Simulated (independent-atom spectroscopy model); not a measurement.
**X-ray reflectivity of W / SiC**

Model calculation of the specular X-ray reflectivity by Parratt recursion with Névot-Croce roughness and Henke factors; no beam divergence or background; θ is the grazing angle of incidence, not 2θ. Photon energy 10000 eV; layers from the top.

```tsv
layer	density (g/cm³)	thickness (nm)	roughness of its top (nm)
W	16.76	54.2	0.44
SiC	3.21	substrate	0.85
```

(θ (°), log₁₀ R): (0.060, -0.01), (0.070, -0.01), (0.080, -0.01), (0.090, -0.01), (0.100, -0.01), (0.110, -0.02), (0.120, -0.02), (0.130, -0.02), (0.140, -0.02), (0.150, -0.02), (0.160, -0.02), (0.170, -0.03), (0.180, -0.03), (0.190, -0.03), (0.200, -0.03), (0.210, -0.03), (0.220, -0.04), (0.230, -0.04), (0.240, -0.04), (0.250, -0.05), (0.260, -0.05), (0.270, -0.05), (0.280, -0.06), (0.290, -0.06), (0.300, -0.06), (0.310, -0.07), (0.320, -0.08), (0.330, -0.08), (0.340, -0.09), (0.350, -0.10), (0.360, -0.12), (0.370, -0.14), (0.380, -0.17), (0.390, -0.22), (0.400, -0.32), (0.410, -0.46), (0.420, -0.61), (0.430, -0.68), (0.440, -0.84), (0.450, -0.91), (0.460, -0.91), (0.470, -1.07), (0.480, -1.21), (0.490, -1.12), (0.500, -1.16), (0.510, -1.38), (0.520, -1.49), (0.530, -1.35), (0.540, -1.34), (0.550, -1.53), (0.560, -1.75), (0.570, -1.64), (0.580, -1.52), (0.590, -1.58), (0.600, -1.83), (0.610, -1.99), (0.620, -1.82), (0.630, -1.70), (0.640, -1.77), (0.650, -2.02)

The reflectivity stays below one half from 0.4° on. Away from its ends the grid shows 4 minima deeper than 0.02 in log₁₀ R, and log₁₀ R is -2.0 at 0.65°.
